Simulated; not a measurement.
A generator proposed this cell of MnIr3.

```yaml
crystal:
  lattice:
    - [3.98583, 0.00000, 0.00000]
    - [-1.99291, 3.45183, 0.00000]
    - [0.00000, 0.00000, 4.37219]
  atoms:
    - { symbol: Mn, position: [0.00000, 0.00000, 0.00000] }
    - { symbol: Ir, position: [0.57561, 0.00000, 0.50000] }
    - { symbol: Ir, position: [0.00000, 0.57561, 0.50000] }
    - { symbol: Ir, position: [0.42439, 0.42439, 0.50000] }
```

Method: DFT PBE, scalar-relativistic, plane waves, PAW. Settings: cutoff 420 eV, Γ-centred mesh 6×6×4 on the computed 4-atom cell, Gaussian smearing of 0.10 eV; collinear spin from starting moments 4.0 0.0 0.0 0.0 μB.

The zero of energy is the elements' standard structures at the same level; no fitted shifts are applied.

**Question.** How far from equilibrium is it?

**Answer.** The pressure is 181.5 GPa (the mean over three directions, positive in compression), the largest force is 15.09 eV/Å, and the energy is +4.83 eV/atom against the elements. The shortest distance is 2.06 Å, so close that the PAW spheres overlap strongly and these values are rough.

**Question.** Is it a good guess?

**Answer.** A poor one: relaxing gains about 4.4 eV/atom (the start's value is from the coarse mesh, so the gain is rough) in 17 ionic steps and ends at +0.43 eV/atom on the finer mesh. The symmetry stays P-62m (No. 189). The volume per atom grows by 16.2 %, from 15.0 to 17.5 Å³. The shortest distance goes from 2.06 Å (Ir–Ir) to 2.48 Å (Mn–Ir). The ratio c/a of the conventional cell changes by a factor of 0.76. Conventional cell: a = 4.600 Å, c = 3.815 Å. Mn has 6 Ir at 2.48 Å; Ir is surrounded by 2 Mn at 2.48 Å and 6 Ir at 2.61–2.74 Å.

The last run used collinear spin, a 12×12×12 mesh for its 4-atom cell and Gaussian smearing of 0.10 eV. These runs have no spin–orbit coupling, which can matter for Ir. Another magnetic order may lie lower. The relaxation can't lower the symmetry of the start, and the grade says only how near the guess is to its own end. A structure relaxed within its symmetry needn't be a true minimum.

Wall-clock times with 4 atoms in the input, where recorded: PBE single point, 15 s; PBE cell relaxation (2 runs), 3.1 to 8.2 min each. They ran on one thread of Intel Xeon at 2.7 GHz. Launch command: `dft run input.yaml --threads 1 --pin off --max-ram 2560MiB --backend cpu --events-out ev --progress --plain --runs-dir out`. The times give a sense of scale, and aren't a controlled comparison. The hosts were shared, and the program was a development build.
